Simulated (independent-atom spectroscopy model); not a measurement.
Calculated thin-foil intensities (RBEB ionisation, xraylib yields and rates) for an ideal detector. Only a fixed set of main lines is modelled (Kα, Kβ; from Sc Lℓ, Lη, Lα, Lβ1-4,6,15, Lγ1-3; from Gd Mα and Mβ, which are rough), and Siegbahn partners within 80 eV are merged at their weighted mean. Lines under 0.5 % are left out. Conditions: 80 keV beam, spectrum up to 20 keV.

**Question.** Which composition gives this spectrum?

| energy (keV) | relative intensity |
| --- | --- |
| 0.446 | 2.7 |
| 0.454 | 0.91 |
| 0.511 | 10.8 |
| 0.518 | 3.8 |
| 0.525 | 100.0 |
| 0.590 | 0.95 |
| 2.010 | 23.5 |
| 2.136 | 1.0 |
| 2.767 | 1.9 |
| 2.957 | 0.58 |
| 3.133 | 51.2 |
| 3.317 | 19.7 |
| 3.389 | 5.0 |
| 3.528 | 5.2 |
| 3.718 | 2.0 |
| 3.951 | 0.92 |
| 4.950 | 24.9 |
| 5.427 | 3.3 |

In this model the signal per atom, relative to the largest, is 0.974 for the peak at 4.950, 0.558 for the peak at 0.525, 0.918 for the peak at 2.010, 1.00 for the peak at 3.133.

A. V₂Cd₂P₂O₇
B. VCd₂PO₇
C. V₂CdP₄O₁₄
D. V₂CdP₂O₁₀

**Answer.** B. Assignments: 0.446 V Lℓ, 0.454 V Lη, 0.511 V Lα1,2, 0.518 V Lβ1, 0.525 O Kα1,2, 0.590 V Lβ3,4, 2.010 P Kα1,2, 2.136 P Kβ1,3, 2.767 Cd Lℓ, 2.957 Cd Lη, 3.133 Cd Lα1,2, 3.317 Cd Lβ1, 3.389 Cd Lβ3,4, 3.528 Cd Lβ2,15, 3.718 Cd Lγ1, 3.951 Cd Lγ2,3, 4.950 V Kα1,2, 5.427 V Kβ1,3. Intensity over signal per atom gives V 24.9/0.974 ≈ 26, O 100.0/0.558 ≈ 180, P 23.5/0.918 ≈ 26, Cd 51.2/1.00 ≈ 51, in the ratio 1 : 7 : 1 : 2.
